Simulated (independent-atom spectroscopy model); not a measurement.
# Ion backscattering of Ga₂Os

Material: Ga₂Os, density 12.815 g/cm³ (from a cell in the Crystallography Open Database). Simulated ion backscattering from a thin film (Rutherford cross sections with L'Ecuyer screening, mean atomic weights, no energy loss or resonances); ideal resolution, and atoms about as light as the ion give no peak.

Conditions: 0.1 MeV ¹H ions, scattering angle 150°.

```
energy (keV)  assignment  relative intensity  kinematic factor  cross section (b/sr)
        94.8          Ga                37.6            0.9475                   136
        98.0          Os               100.0            0.9804                   723
```
